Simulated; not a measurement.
## Computed properties of W2N

W2N:
```
W2N
1.0
    2.95739     0.00000     0.00000
    0.00000     2.95739     0.00000
    0.00000     0.00000     4.15038
W N
2 1
Direct
  0.00000   0.00000   0.00000
  0.50000   0.50000   0.50000
  0.50000   0.50000   0.00000
```

Space group P4/mmm (No. 123); conventional cell a = b = 2.957 Å, c = 4.150 Å, α = β = γ = 90.00°.

Method: PBEsol in a plane-wave PAW code. Structure relaxed to zero pressure with the same functional. Other levels are named where they apply.

### Cell and energy

```json
{
  "volume_per_atom": "12.10 Å³",
  "density": "17.46 g/cm³",
  "Formation energy from the elements (no fitted shifts)": "-0.14 eV/atom"
}
```

### Electronic structure

```json
{
 "electronic_character": "metallic (no gap)",
 "Density of states at the Fermi level": "0.52 states/eV per atom (mean over ±0.08 eV)",
 "Gap with spin–orbit coupling": "none (metallic)"
}
```

### Mechanics

```json
{
  "Bulk modulus (Birch–Murnaghan fit)": "3660 kbar",
  "Pressure derivative B′": "4.4"
}
```

### Phonons

```json
{
 "highest_zone_centre_frequency": "574 cm^-1",
 "zone_centre_stability": "no imaginary mode at Γ"
}
```

A made-up cell: these elements were put on the sites of a structure type; neither database checked (COD, Materials Project) lists it. Whether it is the stable phase at ambient conditions was not checked. The PBEsol relaxation kept the symmetry of its start. The run is not spin-polarised. With an odd number of electrons in the cell and no spin polarisation, the count alone makes it a metal. As this level gives no gap, phonon frequencies hold no LO–TO term and depend on the k-mesh and smearing (Fermi–Dirac, 0.1 eV here). The references are the lowest solids computed at this level, not always the standard phases (solids in place of the gases). Scalar-relativistic: spin–orbit coupling is off unless named, which matters more the heavier the elements.

Potentials: the later of the program's two PAW sets.
